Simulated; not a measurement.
ZnS (R3m) was relaxed and computed twice (plane waves, PAW), once with HSE06 and once with r²SCAN.

|  | run 1 | run 2 |
|---|---|---|
| cell | a = 3.8350 Å, b = 3.8350 Å, c = 28.2299 Å, α = 90.00°, β = 90.00°, γ = 120.00° | a = b = 3.807 Å, c = 28.070 Å, α = β = 90.00°, γ = 120.00° |
| gap (eV) | 3.33 | 2.75 |

**Question.** Which run used which functional?

**Answer.** Run 1 is HSE06, run 2 is r²SCAN.

Not the usual ambient phase: ZnS, R3m (Pearson symbol hR6). All cells were relaxed under the symmetry of their starts (and spin orders); stability against distortions was not tested throughout.

Potentials: the later of the program's two PAW sets.

The program is a plane-wave DFT code.
